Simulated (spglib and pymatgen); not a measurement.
Data:

```
CELL_PARAMETERS angstrom
      1.68430    -5.45126     0.00000
      1.68430     5.45126     0.00000
      0.00000     0.00000     3.35314
ATOMIC_POSITIONS crystal
  Na 0.33931 0.66069 0.75000
  Na 0.66069 0.33931 0.25000
  H  0.04196 0.95804 0.75000
  H  0.95804 0.04196 0.25000
  O  0.86953 0.13047 0.25000
  O  0.13047 0.86953 0.75000
```

Q: Find the space group, the conventional cell and the occupied Wyckoff positions.

A: Orthorhombic, point group mmm, Pearson symbol oS12; the primitive cell holds 6 atoms. Sites, in one of the equivalent choices of origin:

Space group Cmcm (No. 63); a = 3.369 Å, b = 10.903 Å, c = 3.353 Å, α = 90.00°, β = 90.00°, γ = 90.00°

```tsv
atom	site	symmetry	x	y	z
Na	4c	m2m	0.0000	0.6607	0.2500
H	4c	m2m	0.0000	0.0420	0.7500
O	4c	m2m	0.0000	0.1305	0.7500
```

Structure: Materials Project mp-23891, relaxed with DFT. (spglib and pymatgen; tolerance 0.01 Å.)
